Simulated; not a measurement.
B2O3:
Space group P3₁21 (No. 152); a = b = 4.3489 Å, c = 8.3706 Å, α = β = 90.00°, γ = 120.00°

| atom | site | symmetry | x | y | z |
|---|---|---|---|---|---|
| B | 6c | 1 | 0.3984 | 0.1661 | 0.1081 |
| O | 6c | 1 | 0.1470 | 0.5491 | 0.4603 |
| O | 3a | .2. | 0.1592 | 0.1592 | 0.0000 |

Relaxed at zero pressure with PBEsol (plane waves, PAW).

Q: The volume is lowered by 6 % and shape and atoms relax at that volume. What pressure results, and how do the axes share the change?

A: 2.9 GPa; a -1.1 %, b -1.1 %, c -3.9 %; the energy rises by 4 meV/atom.

Q: The gap sampled on the k-mesh is 6.38 eV before. And after?

A: 6.49 eV.

Q: Give the new structure.

A: 
Space group P3₁21 (No. 152); a = b = 4.3005 Å, c = 8.0464 Å, α = β = 90.00°, γ = 120.00°

```json
[
 {"atom": "B", "site": "6c", "symmetry": "1", "x": "0.3951", "y": "0.1516", "z": "0.1066"},
 {"atom": "O", "site": "6c", "symmetry": "1", "x": "0.1661", "y": "0.5620", "z": "0.4583"},
 {"atom": "O", "site": "3a", "symmetry": ".2.", "x": "0.1441", "y": "0.1441", "z": "0.0000"}
]
```

The phase is kept; no other phase was compared at this pressure.

Space group P3_121. The workflow started from a Materials Project entry (that database holds measured and hypothetical structures alike); the Crystallography Open Database files this formula in space group No. 152, but the cells were not matched. Whether it is the stable phase at ambient conditions was not checked. Symmetry was held in the PBEsol relaxation; whether a distortion lowers the energy is not shown.

Potentials: the later of the program's two PAW sets.
